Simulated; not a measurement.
# Hf2Ru and its competing phases

Theory: DFT PBE, scalar-relativistic, plane waves, PAW. Settings: cutoff 420 eV, Γ-centred meshes spaced at most about 0.3 Å⁻¹, and about 0.25 Å⁻¹ or finer for metals (2π included), Gaussian smearing. No spin polarisation.

The zero of energy is the elements' standard structures at the same level; no fitted shifts are applied.

These are static total energies at zero pressure. These runs have no spin–orbit coupling, which can matter for Hf.

The competitors are the elements and 1 reference phase of this chemical system (from databases or known types: HfRu), relaxed at the same level; other known phases may be missing.

The candidate was reached from: CdF2 type (Fm-3m).

```
CELL_PARAMETERS angstrom
0.00000 3.18951 3.18951
3.18951 0.00000 3.18951
3.18951 3.18951 0.00000
ATOMIC_POSITIONS crystal
Hf 0.25000 0.25000 0.25000
Hf 0.75000 0.75000 0.75000
Ru 0.00000 0.00000 0.00000
```

The lowest competing mixture at this composition:

```tsv
phase	space group	source	share of atoms	ΔE_f (eV/atom)
Hf	-	element	0.3333	-0.0011
HfRu	Pm-3m (No. 221)	Materials Project	0.6667	-0.767
```

The lowest database cell of Hf (-0.0011) lies slightly below the reference, hence the non-zero entry.

Question: What are the hull's energy here, the candidate's formation energy and its margin?

Answer: The hull lies at -0.512 eV/atom, the weighted sum of the last column. The candidate has -0.238 eV/atom, which is 0.27 eV/atom above it. The candidate matches no cell in the subsets of the Crystallography Open Database and the Materials Project at hand. A phase this far over the hull is unlikely to be made. It has the fluorite type.
